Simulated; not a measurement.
According to plane-wave PAW PBEsol, Zr in the diamond structure (Fd-3m) relaxes to a = 6.139 Å. Zr has 4 nearest neighbours from 2.66 Å (tetrahedral).

Electronic character: metallic (no gap).

The bulk modulus is 39.7 GPa.

The start of the workflow was typed in or built on a structure type; neither database checked (COD, Materials Project) lists it. It is not the phase usual at ambient conditions (space group No. 194). The PBEsol relaxation kept the symmetry of its start; its stability against distortions is not shown here. No spin polarisation was allowed. The volume moved by -22 % from the start of the relaxation. Spin–orbit coupling is left out wherever it is not named.

Potentials: the earlier of the program's two PAW sets. The files were generated under PBE; for other functionals the program regenerates the frozen cores, and for LDA and PBEsol the local potential too.
